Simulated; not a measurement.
**LaP₃Pd: settings compared**

Input:

```yaml
crystal:
  lattice:
    - [4.348707, 0.0, 0.0]
    - [0.0, 4.348707, 0.0]
    - [0.0, 0.0, 4.348707]
  atoms:
    - { symbol: Pd, position: [0.0, 0.0, 0.0] }
    - { symbol: P, position: [0.5, 0.0, 0.0] }
    - { symbol: P, position: [0.0, 0.5, 0.0] }
    - { symbol: P, position: [0.0, 0.0, 0.5] }
    - { symbol: La, position: [0.5, 0.5, 0.5] }
  symmetry: { tolerance: 0.0003 }
kpoints:
  mp_grid: { grid: [4, 4, 4], shift: [0, 0, 0] }
magnetization:
  spin_polarized: false
scf:
  occupations: { method: fermi_dirac }
hamiltonian:
  pseudopotentials: { kind: paw }
  xc: pbe
basis:
  ecutwfc: 420
output:
  forces: true
  stress: true
  eigenvalues: true
  write_density: true
  write_potential: true
  elf: true
  volumetric_format: npy
```

Run with:

```bash
dft run input.yaml --threads 1 --pin off --max-ram 2560MiB --backend cpu --events-out ev --progress --plain --runs-dir out
```

Origin of the cell: a known structure type with other elements, at an estimated volume, so it need not be a known compound.

The smearing width isn't typed, so it takes its default of 0.1 eV.

Output of this run (shortened):

```
Pseudopotentials: kind: paw
Pseudopotential: Pd, paw, valence charge 18, recommended cutoff 420 eV (normal), Pd.paw
Pseudopotential: P, paw, valence charge 5, recommended cutoff 420 eV (normal), P.paw
Pseudopotential: La, paw, valence charge 11, recommended cutoff 420 eV (normal), La.paw
Functional definition: PBE
  exchange = pbe_x(kappa = kappa, mu = beta*pi^2/3)
  correlation = pbe_c(beta = beta)
Crystal: 5 atoms, lattice volume = 82.239 Å³
Basis set: ecut = 420 eV, 1575 PW (Γ), exchange–correlation on 60×60×60 points (8 copies of the dense FFT grid, shifted against one another)
Bands: 27, of which v1, the nominal top of the filled ones, is band 22 counted from 1 (21 counted from 0)
Symmetry: 48 space group operations
Space group: Pm-3m (ITA 221), of the structure as read, at distance tolerance 1.3e-3 Å
[… 7 lines left out …]
Initial density: superposition of atomic densities (neutral atoms: chi_scale 0, normalization atom), corrected by the library's trained network
Functional: x = pbe(κ = 0.804, μ = 0.219515), c = pbe(β = 0.066725)
SCF iter   1: F=—  HF=-15488.982472 eV  Δρ=7.94e-3  dr2=6.93e-2
SCF iter   2: F=—  HF=-15488.972538 eV  Δρ=3.20e-3  dr2=3.96e-3
SCF iter   3: F=—  HF=-15488.972689 eV  Δρ=1.58e-3  dr2=1.25e-3
SCF iter   4: F=—  HF=-15488.972931 eV  Δρ=7.17e-4  dr2=2.37e-4
SCF iter   5: F=—  HF=-15488.972979 eV  Δρ=1.59e-4  dr2=1.28e-5
SCF iter   6: F=—  HF=-15488.972975 eV  Δρ=2.12e-5  dr2=2.69e-7
SCF iter   7: F=-15488.972975 eV  HF=-15488.972975 eV  Δρ=2.42e-6  dr2=5.55e-9
SCF 1 converged in 7 iterations: F = -15488.972975 eV  dr2 = 5.55e-9
SCF converged after 7 iterations
Free energy (F): -15488.972975 eV
Harris-Foulkes:  -15488.972975 eV  (|F-HF|=3.64e-11)
Internal energy: -15488.855177 eV  (E = F + TS)
E sigma→0 (E₀):  -15488.914076 eV
Entropy (-TS):   -0.117798 eV (-23.560 meV/atom)
Fermi energy:    14.602451 eV
--- Per-component energies (eV) ---
  E_band       = -155.473502
  E_kinetic    = 943.582086
  E_local      = -3363.617325  (includes V_loc(G=0)·N_el)
  E_nonlocal   = 418.287081
  E_hartree    = 1410.484113
  E_xc         = -502.607022
  E_vxc        = -555.313583  (∫ρ·V_xc dr)
  E_paw        = -10877.818351  (= ΣΔE_a)
  E_vpaw       = -419.380063  (= ΣTr[D̂ρ^β])
  E_aug_tail   = 0.000205  (compensation charges beyond the density's cutoff)
  E_ewald      = -3517.165964
  E_smearing   = -0.117798  (= −TS)
  Σ components = -15488.972975   (vs F -15488.972975, Δ=0.00e0)
--- Forces (eV/Å), atoms counted from 1 ---
  atom   1  Pd    -0.000000     0.000000    -0.000000
  atom   2  P     -0.000000    -0.000000     0.000000
  atom   3  P      0.000000    -0.000000    -0.000000
  atom   4  P      0.000000     0.000000    -0.000000
  atom   5  La     0.000000     0.000000     0.000000
  max |Σ_I F_I| component: 0.0 eV/Å
--- Stress (GPa, compression-positive) ---
       39.379565      -0.000000       0.000000
        0.000000      39.379565       0.000000
        0.000000       0.000000      39.379565
  P = ⅓ Tr σ = 39.3796 GPa (393.796 kbar)
```

The same input was run again with these changes:

1. `accuracy` default → medium; `scf.occupations.method` fermi_dirac → tetrahedron
2. `basis.ecutwfc` 420 → "300 eV"; `scf.mixing.preconditioner` default → ldos
3. `magnetization` { spin_polarized: false } → { spin_polarized: true } (starts: flip); typed moments: none
4. `hamiltonian.xc` pbe → pbe96; `scf.max_iter` default → 50

```
 run            end  SCF iterations  P (GPa)  max force component (eV/Å)  moment (μB)  ΔE(σ→0) (meV/atom)
base      converged               7    39.38                       0.000            –                   0
   1      converged               7    39.06                       0.000            –               -6.55
   2      converged               6    39.46                       0.000            –               75.27
   3      converged              14    39.38                       0.000         0.00                0.00
   4  input refused               0        –                           –            –                   –
```

Energies are compared only where functional, datasets, charge and starting cell are the same.

Not properties of the system: run 2 (too coarse or loose: `basis.ecutwfc` = "300 eV").

Caveats of the base run: no spin-orbit coupling, though heavy elements are present; the given cell is far from equilibrium, with atoms too close or a volume far off; the k mesh is coarse if the cell is a metal.

Run 1: forces and stress under tetrahedra may miss the slope of the energy.
Run 2: the cutoff lies below the datasets' advice.
Run 3: spin is on but no moment was typed.

The base run ran for 2.4 s on 1 thread of Arm Neoverse V1, on a shared host, peak memory 0.34 GiB, from the program's own first density.
